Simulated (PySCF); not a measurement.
A molecule has these computed properties:

mean static polarisability (PBE/def2-TZVPD, PySCF; gas phase, geometry PBE-D3(BJ)/def2-SVP): 121 bohr³
mean static polarisability (M06-2X/def2-TZVPD, PySCF; gas phase, geometry PBE0-D3(BJ)/def2-SVP): 112 bohr³
orbital gap (HF/def2-TZVPD, PySCF; gas phase, geometry PBE-D3(BJ)/def2-SVP): 10.36 eV
highest occupied level (PBE/def2-TZVPD, PySCF; gas phase, geometry PBE-D3(BJ)/def2-SVP): -6.62 eV
mean static polarisability (HF/def2-TZVPD, PySCF; gas phase, geometry PBE-D3(BJ)/def2-SVP): 109 bohr³
dipole moment (HF/def2-TZVPD, PySCF; gas phase, geometry PBE-D3(BJ)/def2-SVP): 0.00 D
orbital gap (PBE/def2-TZVPD, PySCF; gas phase, geometry PBE-D3(BJ)/def2-SVP): 2.91 eV
highest occupied level (M06-2X/def2-TZVPD, PySCF; gas phase, geometry PBE0-D3(BJ)/def2-SVP): -8.84 eV
orbital gap (M06-2X/def2-TZVPD, PySCF; gas phase, geometry PBE0-D3(BJ)/def2-SVP): 6.84 eV

Problem. Identify it.
A) ClHg+ (SMILES [Cl][Hg+])
B) HgI2 (SMILES [I][Hg][I])
C) CsI (SMILES [I][Cs])
D) I2Sb+ (SMILES [I][Sb+][I])

Solution. B, HgI2 (SMILES [I][Hg][I]). The others differ: I2Sb+ (SMILES [I][Sb+][I]) has orbital gap 1.61 eV (PBE/def2-TZVPD, PySCF; gas phase, geometry PBE0-D3(BJ)/def2-SVP) and highest occupied level -11.58 eV (PBE/def2-TZVPD, PySCF; gas phase, geometry PBE0-D3(BJ)/def2-SVP); ClHg+ (SMILES [Cl][Hg+]) has mean static polarisability 36.6 bohr³ (PBE/def2-TZVPD, PySCF; gas phase, geometry B3LYP-D3(BJ)/def2-TZVPD) and mean static polarisability 35.2 bohr³ (HF/def2-TZVPD, PySCF; gas phase, geometry B3LYP-D3(BJ)/def2-TZVPD); CsI (SMILES [I][Cs]) has mean static polarisability 75.2 bohr³ (M06-2X/def2-TZVPD, PySCF; gas phase, geometry PBE-D3(BJ)/def2-TZVPD) and highest occupied level -6.42 eV (M06-2X/def2-TZVPD, PySCF; gas phase, geometry PBE-D3(BJ)/def2-TZVPD).
